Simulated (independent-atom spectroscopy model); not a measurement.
**Sm₂Ga₉Rh₃: ion backscattering**

Material: Sm₂Ga₉Rh₃, density 8.756 g/cm³ (from a DFT-relaxed cell). Calculated for a thin film: kinematic factor at the mean atomic weight, Rutherford cross section in the laboratory frame with L'Ecuyer screening, area = atoms × cross section. Energy loss, isotope splitting and nuclear resonances are left out, resolution is ideal, and atoms about as light as the ion give no peak.

Input settings:

```yaml
task: "rbs"
elements: ["Sm", "Ga", "Rh"]
counts: [2, 9, 3]
density: 8.756   # g/cm^3
ion: "He"
ion_energy: 2.0   # MeV
scattering_angle: 165   # deg
```

Conditions: 2 MeV ⁴He ions, scattering angle 165°.

```
energy (keV)  assignment  relative intensity  kinematic factor  cross section (b/sr)
        1595          Ga               100.0            0.7977                  1.27
        1716          Rh                70.3            0.8581                  2.69
        1801          Sm                88.7            0.9006                  5.09
```

Question: How do the shares of the listed intensity compare with the atomic fractions?

Answer: Ga: 38.6 % of the intensity, 64.3 % of the atoms; Sm: 34.2 % of the intensity, 14.3 % of the atoms; Rh: 27.1 % of the intensity, 21.4 % of the atoms. The Rutherford cross section grows roughly as Z².
